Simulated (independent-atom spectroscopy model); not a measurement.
**X-ray reflectivity of TaN / Si**

Model calculation of the specular X-ray reflectivity by Parratt recursion with Névot-Croce roughness and Henke factors; no beam divergence or background; θ is the grazing angle of incidence, not 2θ. Photon energy 6930.3 eV; layers from the top.

| layer | density (g/cm³) | thickness (nm) | roughness of its top (nm) |
| --- | --- | --- | --- |
| TaN | 13.97 | 2.83 | 0.4 |
| Si | 2.33 | substrate | 0.65 |

| θ (°) | log₁₀ R |
| --- | --- |
| 0.1 | -0.02 |
| 0.15 | -0.03 |
| 0.2 | -0.04 |
| 0.25 | -0.08 |
| 0.3 | -0.27 |
| 0.35 | -0.39 |
| 0.4 | -0.51 |
| 0.45 | -0.61 |
| 0.5 | -0.72 |
| 0.55 | -0.82 |
| 0.6 | -0.92 |
| 0.65 | -1.02 |
| 0.7 | -1.11 |
| 0.75 | -1.21 |
| 0.8 | -1.31 |
| 0.85 | -1.42 |
| 0.9 | -1.52 |
| 0.95 | -1.63 |
| 1 | -1.73 |
| 1.05 | -1.84 |
| 1.1 | -1.96 |
| 1.15 | -2.07 |
| 1.2 | -2.19 |
| 1.25 | -2.32 |
| 1.3 | -2.45 |
| 1.35 | -2.58 |
| 1.4 | -2.72 |
| 1.45 | -2.87 |
| 1.5 | -3.02 |
| 1.55 | -3.18 |
| 1.6 | -3.34 |
| 1.65 | -3.50 |
| 1.7 | -3.66 |
| 1.75 | -3.81 |
| 1.8 | -3.94 |
| 1.85 | -4.03 |
| 1.9 | -4.10 |
| 1.95 | -4.13 |
| 2 | -4.14 |
| 2.05 | -4.14 |

The reflectivity stays below one half from 0.35° on. Away from its ends the grid shows no minima deeper than 0.02 in log₁₀ R, and log₁₀ R is -4.1 at 2.05°.
